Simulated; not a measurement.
A relaxation computed with an electronic-structure code, from input to last step.

```yaml
crystal:
  lattice:
    - [3.9892424067, 0.0, 0.0]
    - [-1.9946212034, 3.4547852661, 0.0]
    - [0.0, 0.0, 4.8283753395]
  atoms:
    - { symbol: Cu, position: [0.0, 0.0, 0.0] }
    - { symbol: Cu, position: [0.0, 0.0, 0.5] }
    - { symbol: Sn, position: [0.3333333333, 0.6666666667, 0.25] }
    - { symbol: Sn, position: [0.6666666667, 0.3333333333, 0.75] }
basis:
  ecutwfc: 420
kpoints:
  mp_grid: { grid: [12, 12, 8] }
hamiltonian:
  xc: pbesol
scf:
  occupations: { method: gaussian, width: 0.1 }
output:
  forces: true
  stress: true
  eigenvalues: true
relax:
  adjacent_minimum: "off"
  f_tol: 0.01
  max_steps: 30
  cell: { stress_tol: 0.1, fix: [volume] }
```

```bash
dft run input.yaml --threads 1 --pin off --max-ram 2560MiB --backend cpu --events-out ev --progress --plain --runs-dir out
```

Method: DFT PBEsol, scalar-relativistic, plane waves, PAW.

The volume is held at 0.91 times that of the relaxed cell.

Of 3 frames 3 are shown, positions in Å and forces in eV/Å; the SCF threshold varies from step to step. Steps run on the plane waves of an earlier cell, with a Pulay correction in the pressure. The basis is chosen afresh for the last frame, the zero of the energies, and at times for earlier ones too; energy and pressure step there, also at an unchanged geometry.

```xyz
4
Lattice="3.9892 0.0000 0.0000 -1.9946 3.4548 0.0000 0.0000 0.0000 4.8284" Properties=species:S:1:pos:R:3:forces:R:3 pbc="T T T" step=1 free_energy_over_end_meV_per_atom=0.03 pressure_GPa=11.10
Cu    0.0000    0.0000    0.0000    0.0000    0.0000    0.0000
Cu    0.0000    0.0000    2.4142    0.0000    0.0000    0.0000
Sn    0.0000    2.3032    1.2071    0.0000    0.0000    0.0000
Sn    1.9946    1.1516    3.6213    0.0000    0.0000    0.0000
4
Lattice="3.9872 0.0000 0.0000 -1.9936 3.4531 0.0000 0.0000 0.0000 4.8332" Properties=species:S:1:pos:R:3:forces:R:3 pbc="T T T" step=2 free_energy_over_end_meV_per_atom=0.00 pressure_GPa=11.09
Cu    0.0000    0.0000    0.0000    0.0000    0.0000    0.0000
Cu    0.0000    0.0000    2.4166    0.0000    0.0000    0.0000
Sn    0.0000    2.3020    1.2083    0.0000    0.0000    0.0000
Sn    1.9936    1.1510    3.6249    0.0000    0.0000    0.0000
4
Lattice="3.9872 0.0000 0.0000 -1.9936 3.4531 0.0000 0.0000 0.0000 4.8332" Properties=species:S:1:pos:R:3:forces:R:3 pbc="T T T" step=3 free_energy_over_end_meV_per_atom=0.00 pressure_GPa=11.09
Cu    0.0000    0.0000    0.0000    0.0000    0.0000    0.0000
Cu    0.0000    0.0000    2.4166    0.0000    0.0000    0.0000
Sn    0.0000    2.3020    1.2083    0.0000    0.0000    0.0000
Sn    1.9936    1.1510    3.6249    0.0000    0.0000    0.0000
```

The run took 21 s on 1 thread of Intel(R) Xeon(R) 6975P-C (Granite Rapids), on a shared host, peak memory 0.54 GiB.